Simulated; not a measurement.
Property card for HfGeSe

HfGeSe:
```xyz
6
Lattice="3.7283 0.0000 0.0000 0.0000 3.7283 0.0000 0.0000 0.0000 8.2470" Properties=species:S:1:pos:R:3 pbc="T T T"
Se     0.0000     1.8642     5.1116
Se     1.8642     0.0000     3.1354
Ge     0.0000     0.0000     0.0000
Ge     1.8642     1.8642     0.0000
Hf     0.0000     1.8642     2.1560
Hf     1.8642     0.0000     6.0909
```

Space group P4/nmm (No. 129); conventional cell a = b = 3.7283 Å, c = 8.2470 Å, α = β = γ = 90.00°.

Method: the unnamed program at the PBE level (PAW). Structure relaxed to zero pressure with the same functional. Other levels are named where they apply.

**Cell and energy**

Volume per atom: 19.11 Å³
Density: 9.56 g/cm³
Formation energy from the elements (no fitted shifts): -0.93 eV/atom

**Electronic structure**

Electronic character: metallic (no gap)
Density of states at the Fermi level: 0.05 states/eV per atom (mean over ±0.08 eV)

The workflow started from an entry of the Crystallography Open Database (COD). Whether it is the stable phase at ambient conditions was not checked. Symmetry was held in the PBE relaxation; whether a distortion lowers the energy is not shown. No spin polarisation was allowed. The references are the lowest solids computed at this level, not always the standard phases. Scalar-relativistic: spin–orbit coupling is off unless named, which matters more the heavier the elements.

Potentials: the later of the program's two PAW sets.
